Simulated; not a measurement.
TiO$_{2}$ (C2/c), random displacements

The calculation used DFT LDA, scalar-relativistic, plane waves, PAW. Cutoff 420 eV, Γ-centred 8×8×6 k-points, Gaussian smearing of 0.05 eV. No spin polarisation. Energies are free energies at this smearing, counted from the undisturbed cell; pressure is positive in compression.

Zero of the scan (relaxed at this level):

```
Ti O
1.0
     2.64397   -2.64398   -0.01946
     2.64397    2.64398   -0.01946
    -2.60762    0.00000    4.74759
Ti O
2 4
Direct
  0.12508 0.87492 0.25000
  0.87492 0.12508 0.75000
  0.33292 0.08312 0.66594
  0.66708 0.91688 0.33406
  0.91688 0.66708 0.83406
  0.08312 0.33292 0.16594
```

The atoms are displaced (Å, in the unstrained cell):

| atom | ux | uy | uz |
| --- | --- | --- | --- |
| Ti1 | -0.268 | -0.237 | -0.152 |
| Ti2 | -0.054 | 0.065 | 0.145 |
| O3 | 0.417 | -0.174 | -0.031 |
| O4 | -0.077 | 0.141 | -0.456 |
| O5 | -0.235 | 0.151 | 0.329 |
| O6 | 0.217 | 0.054 | 0.166 |

Strain (Voigt, engineering shear): (-0.0453, 0.0314, 0.0211, -0.0116, 0.0569, -0.0609).

(1) What are the energy change, the stress and the forces?

Answers

(1) ΔE = 1950.8 meV/atom; stress (xx, yy, zz, yz, xz, xy; compression positive) (68.00, 93.20, 51.65, -1.62, 9.82, 56.01) GPa; gap on the mesh 1.30 eV.
| atom | Fx (eV/Å) | Fy | Fz |
| --- | --- | --- | --- |
| Ti1 | 21.67 | 28.38 | 15.27 |
| Ti2 | 2.22 | -3.36 | -0.99 |
| O3 | -5.53 | 4.52 | -1.24 |
| O4 | 3.21 | -2.35 | 2.27 |
| O5 | 2.23 | 2.52 | -12.49 |
| O6 | -23.80 | -29.70 | -2.81 |

Cost: 1 run of about 0.66 core-minutes, on Intel Xeon Platinum 8175M (Skylake/Cascade Lake) (shared hosts).